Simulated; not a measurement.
TiFe:
```yaml
crystal:
  lattice:
    - [2.91638, 0.00000, 0.00000]
    - [0.00000, 2.91638, 0.00000]
    - [0.00000, 0.00000, 2.91638]
  atoms:
    - { symbol: Ti, position: [0.00000, 0.00000, 0.00000] }
    - { symbol: Fe, position: [0.50000, 0.50000, 0.50000] }
```

Relaxed with PBEsol.

Task: Decompose the optical modes at the zone centre into irreducible representations, and say which are infrared and Raman allowed.

Result: Point group m-3m: Γ_opt = T1u. Infrared: T1u. Raman: none.

Task: Assign frequencies (DFPT, the unnamed program at the PBEsol level (PAW)).

Result: T1u 249 cm⁻¹.

Space group Pm-3m (CsCl type). The workflow started from a Materials Project entry (that database holds measured and hypothetical structures alike); the Crystallography Open Database files this formula in space group No. 221, but the cells were not matched. Its standing as an ambient phase is unchecked. The cell was relaxed with PBEsol under the symmetry of its start; of distortions, only those at the zone centre were tested. No spin polarisation was allowed. As this level gives no gap, phonon frequencies hold no LO–TO term and depend on the k-mesh and smearing (Fermi–Dirac, 0.1 eV here).

Potentials: the later of the program's two PAW sets.
